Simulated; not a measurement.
CdS:
```xyz
2
Lattice="0.0000 2.7474 2.7474 2.7474 0.0000 2.7474 2.7474 2.7474 0.0000" Properties=species:S:1:pos:R:3 pbc="T T T"
Cd     0.0000     0.0000     0.0000
S      2.7474     2.7474     2.7474
```

Tensor components refer to the Cartesian frame of this cell.

**Question.** Give the high-frequency dielectric tensor and the Born effective charge tensors of the independent atoms from DFPT, plane-wave PAW PBE.

**Answer.** 
ε∞:
```
9.15  0.00  0.00
0.00  9.15  0.00
0.00  0.00  9.15
```
Z* of atom 1 (Cd), rows: field, columns: displacement, in e:
```
2.99  0.00  0.00
0.00  2.99  0.00
0.00  0.00  2.99
```
Z* of atom 2 (S), rows: field, columns: displacement, in e:
```
-2.99   0.00   0.00
 0.00  -2.99   0.00
 0.00   0.00  -2.99
```

Static charges for comparison (Bader): Cd1 +0.93, S2 -0.93 e. Born charges measure polarisation by displacement and can exceed these by far.

Space group Fm-3m (rock salt). This is a known high-pressure phase of the composition, computed here at zero pressure and temperature. The cell was relaxed with PBE under the symmetry of its start. At this level the phase is dynamically unstable (imaginary phonons). Scalar-relativistic: spin–orbit coupling is off unless named, which matters more the heavier the elements.

Potentials: the later of the program's two PAW sets.
